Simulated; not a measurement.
Bi:
```xyz
1
Lattice="3.2193 0.0000 0.0000 0.0000 3.2193 0.0000 0.0000 0.0000 3.2193" Properties=species:S:1:pos:R:3 pbc="T T T"
Bi     0.0000     0.0000     0.0000
```

Relaxed with PBEsol. Special points in fractions of this cell's reciprocal vectors: Γ (0.000, 0.000, 0.000); X (0.000, 0.500, 0.000); M (0.500, 0.500, 0.000); R (0.500, 0.500, 0.500).

### Question
List the band energies nearest the Fermi level at these points for PBEsol (plane waves, PAW).

### Answer
In eV from the Fermi level; about four levels below and three above (degenerate sets whole), none deeper than 8.9 eV; … stands for higher levels left out; points with the same levels are listed once.

| k | below | above |
|---|---|---|
| Γ | – | 3.19 3.19 3.19 |
| X | -5.19 | 5.16 5.16 9.67 |
| M | -3.25 -3.25 | 2.59 7.23 … |
| R | -7.38 -1.43 -1.43 -1.43 | … |

Space group Pm-3m (simple cubic). The start of the workflow was typed in or built on a structure type; neither database checked (COD, Materials Project) lists it. It is not the phase usual at ambient conditions (space group No. 166). The PBEsol relaxation kept the symmetry of its start; its stability against distortions is not shown here. Scalar-relativistic: spin–orbit coupling is off unless named, which matters more the heavier the elements.

Potentials: the earlier of the program's two PAW sets. The files were generated under PBE; for other functionals the program regenerates the frozen cores, and for LDA and PBEsol the local potential too.
